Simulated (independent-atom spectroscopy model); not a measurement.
Simulated: angle-resolved photoelectron peak ratio of a uniform film on a substrate, with effective attenuation lengths from TPP-2M inelastic mean free paths (nominal band gaps) corrected for elastic scattering by the single-scattering albedo, Dirac-Hartree-Slater cross sections, magic-angle geometry in the dipole approximation. Angles are from the surface normal. Film Al (2.67 g/cm³) on SrTiO₃ (5.12 g/cm³), photon energy 1253.6 eV, peaks Al 2s (film) and O 1s (substrate).

Attenuation lengths: 2.36 nm for the film peak in the film, 1.61 nm for the substrate peak in the film and 1.25 nm in the substrate.

Problem. The model is R = R∞·[1 − exp(−d/(L_f cos θ))]/exp(−d/(L_s cos θ)), with L_f and L_s the lengths of the film and substrate peaks in the film, and R∞ = 0.5371 the ratio of the two bulk signals. How thick is the film?

| emission angle (°) | film/substrate ratio |
| --- | --- |
| 0 | 0.107 |
| 10 | 0.109 |
| 20 | 0.115 |
| 30 | 0.127 |
| 40 | 0.147 |
| 45 | 0.163 |
| 50 | 0.183 |
| 55 | 0.212 |

Solution. d = 0.40 nm. At normal emission 1 − exp(−d/L_f) = 0.156 and exp(−d/L_s) = 0.780, which gives R ≈ 0.107.
